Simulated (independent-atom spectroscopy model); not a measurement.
## X-ray reflectivity of W / SrTiO₃ / La₂O₃ / Pd / Si

Model calculation of the specular X-ray reflectivity by Parratt recursion with Névot-Croce roughness and Henke factors; no beam divergence or background; θ is the grazing angle of incidence, not 2θ. Photon energy 8047.8 eV; layers from the top.

```
 layer  density (g/cm³)  thickness (nm)  roughness of its top (nm)
     W            17.63            6.25                       0.13
SrTiO₃              4.4            54.7                       0.37
 La₂O₃             5.84            14.8                       0.72
    Pd            10.91            2.58                       0.12
    Si             2.33       substrate                       0.65
```

(θ (°), log₁₀ R): (0.060, -0.01), (0.070, -0.01), (0.080, -0.01), (0.090, -0.01), (0.100, -0.01), (0.110, -0.02), (0.120, -0.02), (0.130, -0.02), (0.140, -0.02), (0.150, -0.02), (0.160, -0.02), (0.170, -0.03), (0.180, -0.03), (0.190, -0.03), (0.200, -0.03), (0.210, -0.03), (0.220, -0.04), (0.230, -0.04), (0.240, -0.04), (0.250, -0.04), (0.260, -0.04), (0.270, -0.05), (0.280, -0.05), (0.290, -0.06), (0.300, -0.07), (0.310, -0.07), (0.320, -0.09), (0.330, -0.08), (0.340, -0.10), (0.350, -0.11), (0.360, -0.11), (0.370, -0.12), (0.380, -0.14), (0.390, -0.14), (0.400, -0.15), (0.410, -0.18), (0.420, -0.18), (0.430, -0.17), (0.440, -0.19), (0.450, -0.24), (0.460, -0.26), (0.470, -0.23), (0.480, -0.23), (0.490, -0.28), (0.500, -0.35), (0.510, -0.35), (0.520, -0.32), (0.530, -0.34), (0.540, -0.41), (0.550, -0.48), (0.560, -0.46), (0.570, -0.44), (0.580, -0.48), (0.590, -0.59), (0.600, -0.67), (0.610, -0.62), (0.620, -0.58), (0.630, -0.64), (0.640, -0.81), (0.650, -0.94)

The reflectivity stays below one half from 0.5° on. Away from its ends the grid shows 4 minima deeper than 0.02 in log₁₀ R, and log₁₀ R is -0.9 at 0.65°.
